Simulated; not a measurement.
Input file for the program:

Input:
```yaml
crystal:
  lattice:
    - [2.8440052169, 0.0, 0.0]
    - [-1.4220026085, 2.4629807663, 0.0]
    - [0.0, 0.0, 2.8257951759]
  atoms:
    - { symbol: Mo, position: [0.0, 0.0, 0.0] }
    - { symbol: N, position: [0.6666666667, 0.3333333333, 0.5] }
kpoints:
  mp_grid: { grid: [16, 16, 14] }
hamiltonian:
  xc: pbesol
  pseudopotentials: { paw: { folder: ./paw }, kind: paw }
scf:
  occupations: { method: fermi_dirac, width: 0.1 }
phonons:
  method: dfpt
  response_accuracy: low
  eigenvectors: true
  rigid_motions: translations
```

Output (shortened):

```
Pseudopotential: Mo, paw, valence charge 14
Pseudopotential: N, paw, valence charge 5
Functional definition: PBEsol
Crystal: 2 atoms, lattice volume = 19.794 Å³
Basis set: ecut = 420 eV, 405 PW (Γ), exchange–correlation on 40×40×40 points (8 copies of the dense FFT grid, shifted against one another)
Bands: 14, of which v1, the nominal top of the filled ones, is band 10 counted from 1 (9 counted from 0)
Symmetry: 12 space group operations
k-points: 584 of 3584 (irreducible under 4 space group operations, time reversal used)
SCF iter   1: F=—  HF=-5277.998021 eV  |F-HF|=—  |Δ(HF+E_count)|=         —  Δρ=1.31e-1  dr2=4.20e0  ethr=3.10e-3  ⟨swp⟩=5.0  Hψ=38352  notcnv=0
preconditioner: auto → none
SCF iter   2: F=—  HF=-5277.489517 eV  |F-HF|=—  |Δ(HF+E_count)|=   5.09e-1  Δρ=9.10e-2  dr2=2.12e0  ethr=3.10e-3  ⟨swp⟩=2.0  Hψ=15072  notcnv=0
SCF iter   3: F=—  HF=-5277.000749 eV  |F-HF|=—  |Δ(HF+E_count)|=   4.89e-1  Δρ=8.14e-3  dr2=6.84e-3  ethr=3.10e-3  ⟨swp⟩=3.3  Hψ=16005  notcnv=0
SCF iter   4: F=—  HF=-5277.000613 eV  |F-HF|=—  |Δ(HF+E_count)|=   1.36e-4  Δρ=2.18e-3  dr2=5.66e-4  ethr=3.60e-5  ⟨swp⟩=2.3  Hψ=17657  notcnv=0
SCF iter   5: F=—  HF=-5277.000520 eV  |F-HF|=—  |Δ(HF+E_count)|=   9.34e-5  Δρ=3.20e-4  dr2=2.15e-5  ethr=2.98e-6  ⟨swp⟩=2.1  Hψ=12673  notcnv=0
SCF iter   6: F=—  HF=-5277.000518 eV  |F-HF|=—  |Δ(HF+E_count)|=   1.81e-6  Δρ=4.60e-5  dr2=4.87e-7  ethr=1.13e-7  ⟨swp⟩=2.6  Hψ=12265  notcnv=0
SCF iter   7: F=—  HF=-5277.000517 eV  |F-HF|=—  |Δ(HF+E_count)|=   4.10e-7  Δρ=5.65e-6  dr2=6.40e-9  ethr=2.56e-9  ⟨swp⟩=2.4  Hψ=11828  notcnv=0
SCF iter   8: F=—  HF=-5277.000517 eV  |F-HF|=—  |Δ(HF+E_count)|=   2.09e-9  Δρ=1.17e-6  dr2=2.87e-10  ethr=3.37e-11  ⟨swp⟩=2.1  Hψ=13004  notcnv=0
SCF iter   9: F=-5277.000517 eV  HF=-5277.000517 eV  |F-HF|=7.28e-12  |Δ(HF+E_count)|=  4.82e-11  Δρ=2.03e-7  dr2=8.56e-12  ethr=1.00e-12  ⟨swp⟩=4.3  Hψ=36876  notcnv=0
SCF 1 converged in 9 iterations: F = -5277.000517 eV  dr2 = 8.56e-12
DFPT response loops at Γ: preconditioner auto → Kerker (q_TF=auto, 2.710 Å⁻¹) (partly filled bands, converged f_vac=0.000) …
SCF converged after 9 iterations
Free energy (F): -5277.000517 eV
Harris-Foulkes:  -5277.000517 eV  (|F-HF|=7.28e-12)
Internal energy: -5276.965225 eV  (E = F + TS)
E sigma→0 (E₀):  -5276.982871 eV
Entropy (-TS):   -0.035293 eV (-17.646 meV/atom)
Fermi energy:    21.724223 eV
--- Per-component energies (eV) ---
  E_band       = -12.204329
  E_kinetic    = 552.617000
  E_local      = -837.652611  (includes V_loc(G=0)·N_el)
  E_nonlocal   = 185.194156
  E_hartree    = 281.730009
  E_xc         = -234.907476
  E_vxc        = -295.321967  (∫ρ·V_xc dr)
  E_paw        = -3277.138692  (= ΣΔE_a)
  E_vpaw       = -180.501886  (= ΣTr[D̂ρ^β])
  E_aug_tail   = 0.000923  (compensation charges beyond the density's cutoff)
  E_ewald      = -1947.045933
  E_core_change = 0.237399  (= ΣΔE_core)
  E_smearing   = -0.035293  (= −TS)
  E_closure    = 0.000000  (closes the sum)
  Σ components = -5277.000517   (vs F -5277.000517, Δ=0.00e0)
  [band-id]    e_kinetic+e_local+e_nonlocal+2·e_hartree+e_vxc+e_vpaw+e_augmentation_tail = -12.204367   (vs E_band -12.204329, Δ=-3.74e-5)
--- Band table (eV; the first three rows and the last of 584) ---
  k-point 0: bands = ["-40.7047", "-14.6630", "-14.2345", "-14.2345", "3.3206", "15.9283", "15.9815", "15.9815", "17.9502", "22.6841", "22.6841", "23.5613", "23.5613", "24.6513"]
  k-point 1: bands = ["-40.7003", "-14.7111", "-14.2307", "-14.2307", "3.4190", "15.7465", "16.0245", "16.0245", "18.0803", "22.1895", "22.1895", "23.9000", "23.9000", "24.7974"]
  k-point 2: bands = ["-40.6879", "-14.8440", "-14.2198", "-14.2198", "3.7001", "15.2212", "16.1471", "16.1471", "18.5044", "21.4059", "21.4059", "24.2202", "24.2202", "25.1972"]
  k-point 583: bands = ["-40.4679", "-15.2853", "-14.9817", "-14.5882", "5.1063", "12.8440", "13.8690", "16.6286", "19.1699", "23.6485", "23.9609", "24.7229", "26.8084", "31.7149"]
--- Phonons (Γ-DFPT): 4 representative perturbations + reference, on 584 of 3584 k-points (Σ response iterations 12) ---
  ASR residual: 1.187e-3 → 0.000e0 eV/Å²; symmetrization residual: 4.138e-5 eV/Å²
  ASR residual per site (eV/Å²): 1.19e-3 8.81e-5
  Γ frequencies (cm⁻¹): 0.00 0.00 0.00 506.30 507.02 507.02
  non-analytic LO–TO correction: not included (Born effective charges unavailable; polar crystals: no LO–TO splitting at Γ)
```

Cost: about 80 core-seconds (a rough figure) on shared cores.

Space group P-6m2. The workflow started from a Materials Project entry (that database holds measured and hypothetical structures alike); the Crystallography Open Database copy checked does not list it. COD files the formula under space group No. 186. Whether it is the stable phase at ambient conditions was not checked. The cell was relaxed with PBEsol under the symmetry of its start; whether a distortion lowers the energy is not shown. No spin polarisation was allowed. With an odd number of electrons in the cell and no spin polarisation, the count alone makes it a metal. As this level gives no gap, phonon frequencies hold no LO–TO term and depend on the k-mesh and smearing (Fermi–Dirac, 0.1 eV here). Scalar-relativistic: spin–orbit coupling is off unless named, which matters more the heavier the elements.

Potentials: the earlier of the program's two PAW sets. The files were generated under PBE; for other functionals the program regenerates the frozen cores, and for LDA and PBEsol the local potential too.

The program is a plane-wave DFT code.
